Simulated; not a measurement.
# Is this Al₅Cu₃ stable against decomposition?

All numbers below come from an electronic-structure code, DFT PBE, scalar-relativistic, plane waves, PAW. All cells share a 420 eV cutoff and Γ-centred k meshes spaced about 0.3 Å⁻¹ or finer (0.25 for metals, 2π included). No spin polarisation.

Formation energies are uncorrected and refer to the elements' standard structures at the same level.

These are static total energies at zero pressure. For metals, differences of a few meV/atom aren't resolved.

The competitors are the elements and 6 reference phases of this chemical system (from databases or known types: Al2Cu, Al3Cu, Al3Cu2, Al4Cu9, AlCu, AlCu3), relaxed at the same level; other known phases may be missing.

The candidate was reached from: a cell proposed by chemical analogy.

```cif
data_structure
_symmetry_space_group_name_H-M 'R-3m:H'
_symmetry_Int_Tables_number 166
_cell_length_a 4.1206
_cell_length_b 4.1206
_cell_length_c 25.1020
_cell_angle_alpha 90.000
_cell_angle_beta 90.000
_cell_angle_gamma 120.000
_cell_volume 369.12
loop_
_atom_site_label
_atom_site_type_symbol
_atom_site_symmetry_multiplicity
_atom_site_Wyckoff_symbol
_atom_site_fract_x
_atom_site_fract_y
_atom_site_fract_z
_atom_site_occupancy
Al1 Al 6 c 0.66667 0.33333 0.13380 1
Al2 Al 3 a 0.00000 0.00000 0.00000 1
Al3 Al 6 c 0.33333 0.66667 0.07061 1
Cu1 Cu 3 b 0.33333 0.66667 0.16667 1
Cu2 Cu 6 c 0.00000 0.00000 0.30157 1
```

**Question.** Where does it stand against these competitors?

**Answer.** Too close to call. Its formation energy is -0.192 eV/atom. The lowest competing mixture at this composition is this:

```tsv
phase	space group	source	share of atoms	ΔE_f (eV/atom)
AlCu	P-1 (No. 2)	Materials Project	0.2500	-0.220
Al2Cu	Fm-3m (No. 225)	Materials Project	0.7500	-0.185
```

The mixture lies at -0.194 eV/atom, and the candidate lies level with it within the noise. The candidate matches no cell in the subsets of the Crystallography Open Database and the Materials Project at hand.
